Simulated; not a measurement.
Ti3AlC:
```
Ti3AlC
1.0
    4.10534     0.00000     0.00000
    0.00000     4.10534     0.00000
    0.00000     0.00000     4.10534
Ti Al C
3 1 1
Direct
  0.50000   0.50000   0.00000
  0.00000   0.50000   0.50000
  0.50000   0.00000   0.50000
  0.00000   0.00000   0.00000
  0.50000   0.50000   0.50000
```

Relaxed with LDA.

Decompose the optical modes at the zone centre into irreducible representations, and say which are infrared and Raman allowed.

Point group m-3m: Γ_opt = 3T1u + T2u. Infrared: T1u. Raman: none.

Assign frequencies (DFPT, plane-wave PAW LDA).

T1u 228, T1u 264, T2u 269, T1u 724 cm⁻¹.

Space group Pm-3m (anti-perovskite). The workflow started from a Materials Project entry (that database holds measured and hypothetical structures alike); the Crystallography Open Database copy checked does not list it. Whether it is the stable phase at ambient conditions was not checked. The LDA relaxation kept the symmetry of its start; of distortions, only those at the zone centre were tested. The run is not spin-polarised. As this level gives no gap, phonon frequencies hold no LO–TO term and depend on the k-mesh and smearing (Fermi–Dirac, 0.1 eV here).

Potentials: the later of the program's two PAW sets.
